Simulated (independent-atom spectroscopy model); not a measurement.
## Ion backscattering of TbMnFe

Material: TbMnFe, density 9.302 g/cm³ (from a DFT-relaxed cell). Calculated for a thin film: kinematic factor at the mean atomic weight, Rutherford cross section in the laboratory frame with L'Ecuyer screening, area = atoms × cross section. Energy loss, isotope splitting and nuclear resonances are left out, resolution is ideal, and atoms about as light as the ion give no peak.

Input settings:

```yaml
task: "rbs"
elements: ["Tb", "Mn", "Fe"]
counts: [1, 1, 1]
density: 9.302   # g/cm^3
ion: "He"
ion_energy: 2.0   # MeV
scattering_angle: 170   # deg
```

Conditions: 2 MeV ⁴He ions, scattering angle 170°.

```csv
energy (keV),assignment,relative intensity,kinematic factor,cross section (b/sr)
1497,Mn,14.8,0.7485,0.811
1504,Fe,16.0,0.7520,0.877
1810,Tb,100.0,0.9048,5.48
```

**Question.** How do the shares of the listed intensity compare with the atomic fractions?

**Answer.** Tb: 76.5 % of the intensity, 33.3 % of the atoms; Fe: 12.2 % of the intensity, 33.3 % of the atoms; Mn: 11.3 % of the intensity, 33.3 % of the atoms. The Rutherford cross section grows roughly as Z².
